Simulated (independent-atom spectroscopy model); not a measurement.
Data sheet for Sr₃Se₂Cl₂O₆ from an independent-atom model

Density 3.833 g/cm³ (from a DFT-relaxed cell); formula mass 588 g/mol; mass fractions Sr 44.7 %, Se 26.9 %, Cl 12.1 %, O 16.3 %.

**Photoelectron survey.** Simulated without chemical shifts from Dirac-Slater cross sections, dipole angular factors and TPP-2M paths; analyser transmission is flat. The TPP-2M gap parameter is set to 0, which shortens the paths if the solid is an insulator. At this photon energy non-dipole terms are ignored and TPP-2M is extrapolated. Listed are full shells bound by more than 14 eV, with kinetic energy above 150 eV and area above 1 % of the strongest (a doublet is listed only if both partners pass the cuts on binding and kinetic energy, and then whole if its stronger partner passes 1 %); Auger lines and the 2s levels of N, O and F are left out, and shallow levels are bands in real solids.

Conditions: photon energy 5414.7 eV, 90° between source and analyser.

| binding energy (eV) | assignment | relative intensity |
| --- | --- | --- |
| 20.1 | Sr 4p3/2 | 2.2 |
| 21.6 | Sr 4p1/2 | 1.2 |
| 38.9 | Sr 4s | 2.8 |
| 134.2 | Sr 3d5/2 | 2.8 |
| 136.0 | Sr 3d3/2 | 2.0 |
| 160.7 | Se 3p3/2 | 7.1 |
| 166.5 | Se 3p1/2 | 3.9 |
| 200.0 | Cl 2p3/2 | 1.2 |
| 202.0 | Cl 2p1/2 | 0.65 |
| 229.6 | Se 3s | 8.7 |
| 270.0 | Sr 3p3/2 | 18.5 |
| 270.0 | Cl 2s | 6.3 |
| 280.3 | Sr 3p1/2 | 10.1 |
| 358.7 | Sr 3s | 18.1 |
| 532.0 | O 1s | 15.4 |
| 1433.9 | Se 2p3/2 | 44.3 |
| 1474.3 | Se 2p1/2 | 23.8 |
| 1652.0 | Se 2s | 41.5 |
| 1940.0 | Sr 2p3/2 | 100.0 |
| 2007.0 | Sr 2p1/2 | 53.7 |
| 2216.0 | Sr 2s | 71.2 |
| 2822.0 | Cl 1s | 55.5 |

**X-ray fluorescence.** Simulated primary fluorescence of a thick homogeneous sample (Sherman equation, xraylib cascade cross sections); no secondary enhancement or detector response. Only a fixed set of main lines is modelled (Kα, Kβ; from Sc Lℓ, Lη, Lα, Lβ1-4,6,15, Lγ1-3; from Gd Mα and Mβ, which are rough), and Siegbahn partners within 80 eV are merged at their weighted mean. Lines under 1 keV or 0.3 % are left out.

Conditions: 40 keV photons, incidence 60°, take-off 40° from the surface.

```tsv
energy (keV)	assignment	relative intensity	depth (μm)
11.208	Se Kα1,2	49.6	42
12.494	Se Kβ1,3	9.6	55
12.652	Se Kβ2	0.54	56
14.142	Sr Kα1,2	100.0	33
15.832	Sr Kβ1,3	20.6	43
16.085	Sr Kβ2	2.7	45
```

The depth is the 1/e sampling depth of each line in this geometry.
